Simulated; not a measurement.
GeAsAu:
```yaml
crystal:
  lattice:
    - [3.75740, 3.13232, 0.00000]
    - [-3.75740, 3.13232, 0.00000]
    - [-3.05962, 0.00000, 5.55181]
  atoms:
    - { symbol: Ge, position: [0.80679, 0.43543, 0.07886] }
    - { symbol: Ge, position: [0.43543, 0.80679, 0.92114] }
    - { symbol: As, position: [0.19189, 0.56242, 0.41500] }
    - { symbol: As, position: [0.56242, 0.19189, 0.58500] }
    - { symbol: Au, position: [0.50048, 0.00300, 0.24690] }
    - { symbol: Au, position: [0.00300, 0.50048, 0.75310] }
```

Relaxed with r²SCAN.

**Question.** Give charges and volumes of the independent atoms from Bader basins, plane-wave PAW r²SCAN.

**Answer.** 

```
atom  Bader charge (e)  Bader volume (Å³)
----  ----------------  -----------------
Ge1              +0.41               18.7
As3              -0.05               21.6
Au5              -0.36               25.1
```

Space group C2. The workflow started from a Materials Project entry (that database holds measured and hypothetical structures alike); the Crystallography Open Database copy checked does not list it. With Ge and As taken as one species the cell has the higher symmetry C2/c, so it may be an ordered model of a mixed-site phase. Its standing as an ambient phase is unchecked. The cell was relaxed with r²SCAN under the symmetry of its start; whether a distortion lowers the energy is not shown. Scalar-relativistic: spin–orbit coupling is off unless named, which matters more the heavier the elements.

Potentials: the later of the program's two PAW sets.
